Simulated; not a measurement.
LaSi₂Os₂:
```xyz
5
Lattice="-2.1166 2.1166 5.0100 2.1166 -2.1166 5.0100 2.1166 2.1166 -5.0100" Properties=species:S:1:pos:R:3 pbc="T T T"
Os     0.0000     2.1166     2.5050
Os     2.1166     0.0000     2.5050
Si     0.0000     0.0000     3.6197
Si     0.0000     0.0000     6.4003
La     0.0000     0.0000     0.0000
```

Relaxed with r²SCAN. Special points in fractions of this cell's reciprocal vectors: Γ (0.000, 0.000, 0.000); X (0.000, 0.000, 0.500); P (0.250, 0.250, 0.250); N (0.000, 0.500, 0.000); M (0.500, 0.500, -0.500); S (0.295, 0.705, -0.295); S0 (-0.295, 0.295, 0.295); R (-0.089, 0.089, 0.500); G (0.500, 0.500, -0.089).

Task: List the band energies nearest the Fermi level at these points for the unnamed program at the r²SCAN level (PAW).

Result: In eV from the Fermi level; about four levels below and three above (degenerate sets whole), none deeper than 8.9 eV; points with the same levels are listed once.

```csv
k,below,above
Γ,-0.55 -0.52 -0.52 -0.38,0.13 2.26 2.26 2.26
X,-1.98 -0.97 -0.63 -0.56,0.05 2.39 2.47
P,-0.60 -0.60 -0.45 -0.45,2.44 2.44 2.60
N,-2.10 -1.80 -1.01 -0.42,1.21 2.13 2.88
M,-3.23 -2.94 -2.57 -2.57,0.02 0.56 0.56
S,-2.10 -1.58 -1.58 -1.58,0.94 1.46 1.53
R,-2.33 -2.11 -1.50 -0.65,0.04 0.17 2.35
```

Space group I4/mmm. The workflow started from an entry of the Crystallography Open Database (COD). Whether it is the stable phase at ambient conditions was not checked. The r²SCAN relaxation kept the symmetry of its start; whether a distortion lowers the energy is not shown. No spin polarisation was allowed. Spin–orbit coupling is left out wherever it is not named.

Potentials: the later of the program's two PAW sets.
